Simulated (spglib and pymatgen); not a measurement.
```yaml
crystal:
  lattice:
    - [-2.09076, 2.09076, 5.20446]
    - [2.09076, -2.09076, 5.20446]
    - [2.09076, 2.09076, -5.20446]
  atoms:
    - { symbol: Ca, position: [0.00000, 0.00000, 0.00000] }
    - { symbol: As, position: [0.36594, 0.36594, 0.00000] }
    - { symbol: As, position: [0.63406, 0.63406, 0.00000] }
    - { symbol: Ru, position: [0.25000, 0.75000, 0.50000] }
    - { symbol: Ru, position: [0.75000, 0.25000, 0.50000] }
```

Question: Find the space group, the conventional cell and the occupied Wyckoff positions.

Answer: Tetragonal, point group 4/mmm, Pearson symbol tI10; the primitive cell holds 5 atoms. Sites, in one of the equivalent choices of origin:

Space group I4/mmm (No. 139); a = 4.1815 Å, b = 4.1815 Å, c = 10.4089 Å, α = 90.00°, β = 90.00°, γ = 90.00°

```csv
atom,site,symmetry,x,y,z
Ca,2a,4/mmm,0.0000,0.0000,0.0000
As,4e,4mm,0.0000,0.0000,0.3659
Ru,4d,-4m2,0.0000,0.5000,0.2500
```

The structure is the DFT-relaxed one (GGA, GGA+U or r2SCAN) of Materials Project entry mp-5610. (spglib and pymatgen; tolerance 0.01 Å.)
